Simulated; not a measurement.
## antiNiAs-structured CmSb

The computed numbers are results of PBEsol, scalar-relativistic (collinear spin) in a plane-wave PAW code at 420 eV, 8×8×4 k-mesh, Gaussian smearing of 0.05 eV. The datasets are the program's generated set soft_2.

```
CELL_PARAMETERS angstrom
4.34880 0.00000 0.00000
-2.17440 3.76618 0.00000
0.00000 0.00000 7.28647
ATOMIC_POSITIONS crystal
Cm 0.33333 0.66667 0.25000
Cm 0.66667 0.33333 0.75000
Sb 0.00000 0.00000 0.00000
Sb 0.00000 0.00000 0.50000
```

This is a trial structure: such lanthanide and actinide compounds mostly take the rock-salt structure.

Magnetic state: ferromagnetic, site spin moments Cm 6.72; Sb -0.09 μB.

The run above is the reference. The same cell was run again with other input settings; several of them aren't fit for production, so the rows show the settings' effect and aren't properties of the material.

| keys changed | outcome | ΔE (meV/atom) | P (GPa) | gap on the mesh (eV) | cell moment (μB) | largest force component (eV/Å) | SCF iterations | rough core-seconds | new warnings |
| --- | --- | --- | --- | --- | --- | --- | --- | --- | --- |
| none (reference) | converged | 0.0 | 0.0 | metal | 13.90 | 0.000 | – | – | – |
| basis.ecutwfc: 420 → "58.8 Ry" | converged | -3.5 | 0.0 | metal | 13.90 | 0.000 | 11 | 50 | – |
| accuracy: "low" | converged | 0.0 | 0.0 | metal | 13.90 | 0.000 | 11 | 24 | – |
| scf.eigensolver.kind: "davidson" | converged | 0.0 | 0.0 | metal | 13.90 | 0.000 | 12 | 30 | – |

ΔE is the energy with the smearing extrapolated to zero. It is left out where the change alters the Hamiltonian or the spin treatment. The varied runs start from atomic densities (corrected by the program's trained start where that serves), with the default search for lower states unless a row changes it, while the reference went on from a saved state, so a magnet may end in another state whatever the setting.

Problem. What happens with these changes: basis.ecutwfc: 420 → "33.1 Ry"; kpoints.mp_grid.grid: [8, 8, 4] → [10, 10, 5]; scf.convergence.dr2_threshold: 1e-06?

Solution. outcome converged, ΔE (meV/atom) 0.2, P (GPa) 0.0, gap on the mesh (eV) metal, cell moment (μB) 13.95, largest force component (eV/Å) 0.000, SCF iterations 10, rough core-seconds 30, new warnings force scf threshold loose; stress scf threshold loose.

Of the reference: Without a U the 5f levels of Cm lie too near the Fermi level, so their share of the states there, and what hangs on it, is overstated. No spin–orbit coupling, a notable omission for heavy elements. The run wasn't fully tested for a lower electronic state. Site moments are of spin, integrated over atomic spheres. Only parallel moments were tried, so the real magnetic order may be another.
